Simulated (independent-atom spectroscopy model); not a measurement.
**X-ray reflectivity of SrTiO₃ / Al / LiNbO₃ / GaAs / Al₂O₃**

Calculated: specular X-ray reflectivity by Parratt recursion with Névot-Croce roughness and Henke factors; no beam divergence or background; θ is the grazing angle of incidence, not 2θ. Photon energy 8047.8 eV; layers from the top.

| layer | density (g/cm³) | thickness (nm) | roughness of its top (nm) |
| --- | --- | --- | --- |
| SrTiO₃ | 4.67 | 22.3 | 0.36 |
| Al | 2.42 | 1.9 | 0.56 |
| LiNbO₃ | 4.44 | 12.2 | 0.48 |
| GaAs | 5.05 | 4.16 | 0.29 |
| Al₂O₃ | 3.95 | substrate | 0.88 |

| θ (°) | log₁₀ R |
| --- | --- |
| 0.07 | -0.01 |
| 0.09 | -0.01 |
| 0.11 | -0.02 |
| 0.13 | -0.02 |
| 0.15 | -0.02 |
| 0.17 | -0.03 |
| 0.19 | -0.03 |
| 0.21 | -0.04 |
| 0.23 | -0.05 |
| 0.25 | -0.06 |
| 0.27 | -0.08 |
| 0.29 | -0.19 |
| 0.31 | -0.44 |
| 0.33 | -0.57 |
| 0.35 | -0.96 |
| 0.37 | -1.53 |
| 0.39 | -1.48 |
| 0.41 | -1.39 |
| 0.43 | -1.40 |
| 0.45 | -1.43 |
| 0.47 | -1.55 |
| 0.49 | -1.85 |
| 0.51 | -2.48 |
| 0.53 | -2.62 |
| 0.55 | -2.11 |
| 0.57 | -1.92 |
| 0.59 | -1.92 |
| 0.61 | -2.05 |
| 0.63 | -2.25 |
| 0.65 | -2.51 |
| 0.67 | -2.87 |
| 0.69 | -3.28 |
| 0.71 | -3.00 |
| 0.73 | -2.60 |
| 0.75 | -2.40 |
| 0.77 | -2.35 |
| 0.79 | -2.45 |
| 0.81 | -2.71 |
| 0.83 | -3.16 |
| 0.85 | -3.86 |
| 0.87 | -3.65 |
| 0.89 | -3.20 |
| 0.91 | -2.97 |
| 0.93 | -2.85 |
| 0.95 | -2.83 |
| 0.97 | -2.90 |
| 0.99 | -3.08 |
| 1.01 | -3.44 |
| 1.03 | -4.13 |
| 1.05 | -4.30 |
| 1.07 | -3.63 |
| 1.09 | -3.31 |
| 1.11 | -3.18 |
| 1.13 | -3.16 |
| 1.15 | -3.24 |
| 1.17 | -3.43 |
| 1.19 | -3.77 |
| 1.21 | -4.39 |
| 1.23 | -4.61 |
| 1.25 | -4.02 |

The reflectivity stays below one half from 0.31° on. Away from its ends the grid shows 6 minima deeper than 0.02 in log₁₀ R, and log₁₀ R is -4.0 at 1.25°.
